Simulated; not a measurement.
ZnCdSe2:
```
CELL_PARAMETERS angstrom
      2.06487     1.19215     6.80922
     -2.06487     1.19215     6.80922
      0.00000    -2.38431     6.80922
ATOMIC_POSITIONS crystal
  Zn 0.49940 0.49940 0.49940
  Cd 0.00188 0.00188 0.00188
  Se 0.13022 0.13022 0.13022
  Se 0.61849 0.61849 0.61849
```

Relaxed with PBEsol. Special points in fractions of this cell's reciprocal vectors: Γ (0.000, 0.000, 0.000); T (0.500, 0.500, 0.500); H2 (0.813, 0.187, 0.500); H0 (0.500, -0.187, 0.187); L (0.500, 0.000, 0.000); S0 (0.344, -0.344, 0.000); S2 (0.656, 0.000, 0.344); F (0.500, 0.000, 0.500).

Problem. List the band energies nearest the valence-band maximum at these points for DFT-PBEsol with spin–orbit coupling with PAW potentials.

Solution. In eV from the valence-band maximum; about four levels below and three above (degenerate sets whole), none deeper than 8.9 eV; points with the same levels are listed once.

```tsv
k	below	above
Γ	-0.12 -0.12 0.00 0.00	0.50 0.50 2.27 2.27
T	-0.52 -0.52 -0.27 -0.27	1.84 1.84 2.63 2.63
H2	-1.84 -1.81 -1.71 -1.70	3.51 3.54 3.71
L	-1.95 -1.95 -1.40 -1.40	3.06 3.06 3.82 3.82
S0	-1.92 -1.88 -1.70 -1.69	3.41 3.43 4.15
F	-1.15 -1.15 -0.87 -0.87	2.07 2.07 2.69 2.69
```

Space group R3m. The workflow started from a Materials Project entry (that database holds measured and hypothetical structures alike); the Crystallography Open Database copy checked does not list it. Its standing as an ambient phase is unchecked. The cell was relaxed with PBEsol under the symmetry of its start; its stability against distortions is not shown here.

Potentials: the later of the program's two PAW sets.
